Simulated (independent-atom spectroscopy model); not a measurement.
X-ray reflectivity of SiC / InSb / Ti / CdTe / Si

Model calculation of the specular X-ray reflectivity by Parratt recursion with Névot-Croce roughness and Henke factors; no beam divergence or background; θ is the grazing angle of incidence, not 2θ. Photon energy 10000 eV; layers from the top.

```
layer  density (g/cm³)  thickness (nm)  roughness of its top (nm)
  SiC             2.78            10.9                       0.71
 InSb                5            1.75                       0.58
   Ti             4.12             2.5                       0.55
 CdTe             5.76              13                       0.16
   Si             2.33       substrate                       0.63
```

```
θ (°)  log₁₀ R
 0.08     0.00
 0.11    -0.01
 0.14    -0.01
 0.17    -0.02
  0.2    -0.05
 0.23    -0.18
 0.26    -0.85
 0.29    -0.97
 0.32    -1.45
 0.35    -2.42
 0.38    -1.74
 0.41    -1.96
 0.44    -3.30
 0.47    -2.62
  0.5    -2.32
 0.53    -2.67
 0.56    -3.97
 0.59    -3.23
 0.62    -3.13
 0.65    -3.84
 0.68    -3.41
 0.71    -2.91
 0.74    -2.87
 0.77    -3.19
  0.8    -4.01
 0.83    -5.51
 0.86    -4.83
 0.89    -5.54
 0.92    -3.99
 0.95    -3.59
 0.98    -3.57
 1.01    -3.87
 1.04    -4.64
 1.07    -5.41
  1.1    -4.90
 1.13    -5.32
 1.16    -5.35
 1.19    -4.67
 1.22    -4.56
 1.25    -4.88
 1.28    -6.14
 1.31    -5.46
 1.34    -5.05
 1.37    -5.20
  1.4    -5.84
 1.43    -5.80
 1.46    -5.41
 1.49    -5.42
 1.52    -5.54
 1.55    -5.45
 1.58    -5.34
 1.61    -5.41
 1.64    -5.64
 1.67    -5.77
  1.7    -5.69
 1.73    -5.67
 1.76    -5.74
 1.79    -5.79
 1.82    -5.80
 1.85    -5.88
```

The reflectivity stays below one half from 0.26° on. Away from its ends the grid shows 12 minima deeper than 0.02 in log₁₀ R, and log₁₀ R is -5.9 at 1.85°.
